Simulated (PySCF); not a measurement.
**What different calculations give for Br2ClFSi (SMILES F[Si](Cl)(Br)Br)**

**Molecular properties.** Dipole moment: 0.80 D (HF/def2-TZVP, PySCF) [1]. Dipole moment: 0.71 D (PBE/def2-TZVP, PySCF) [1]. Highest occupied level: -11.92 eV (HF/def2-TZVP, PySCF) [1]. Highest occupied level: -7.64 eV (PBE/def2-TZVP, PySCF) [1]. Mean static polarisability: 66.4 bohr³ (HF/def2-TZVP, PySCF) [1]. Mean static polarisability: 74.2 bohr³ (PBE/def2-TZVP, PySCF) [1]. Orbital gap: 14.44 eV (HF/def2-TZVP, PySCF) [1]. Orbital gap: 5.44 eV (PBE/def2-TZVP, PySCF) [1].

[1] gas phase, geometry B3LYP-D3(BJ)/def2-SVP.

Read each number with its level of theory.
